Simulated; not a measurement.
Sr3SbN:
```
Sr3SbN
1.0
    5.13169     0.00000     0.00000
    0.00000     5.13169     0.00000
    0.00000     0.00000     5.13169
Sr Sb N
3 1 1
Direct
  0.00000   0.50000   0.50000
  0.50000   0.00000   0.50000
  0.50000   0.50000   0.00000
  0.00000   0.00000   0.00000
  0.50000   0.50000   0.50000
```

Relaxed with plane-wave PAW PBEsol. Indices refer to the conventional cell of Pm-3m, a = b = c = 5.1317 Å, α = β = γ = 90.00°.

### Question
Simulate the powder diffraction pattern (Cu Kα, λ = 1.54184 Å; lines above 1 %) up to 2θ = 90°.

### Answer
Simulated powder pattern, Cu Kα, λ = 1.54184 Å (kinematic, ideal powder, no thermal factors, no anomalous dispersion; the 30 strongest lines at most, above 1 %, up to 2θ = 90°):

```csv
2θ (°),d (Å),I/Imax (%),hkl
24.53,3.629,4.2,(110)
30.16,2.963,100,(111)
34.97,2.566,58,(200)
43.18,2.095,1.6,(211)
50.29,1.814,41,(220)
59.77,1.547,43,(311)
62.72,1.481,14,(222)
73.87,1.283,6.3,(400)
81.81,1.177,18,(331)
84.42,1.147,18,(420)
```

The first step of the workflow began from a Materials Project structure, measured or hypothetical; the Crystallography Open Database copy checked does not list it. Its standing as an ambient phase is unchecked. The PBEsol relaxation kept the symmetry of its start; whether a distortion lowers the energy is not shown. Scalar-relativistic: spin–orbit coupling is off unless named, which matters more the heavier the elements.

Potentials: the later of the program's two PAW sets.
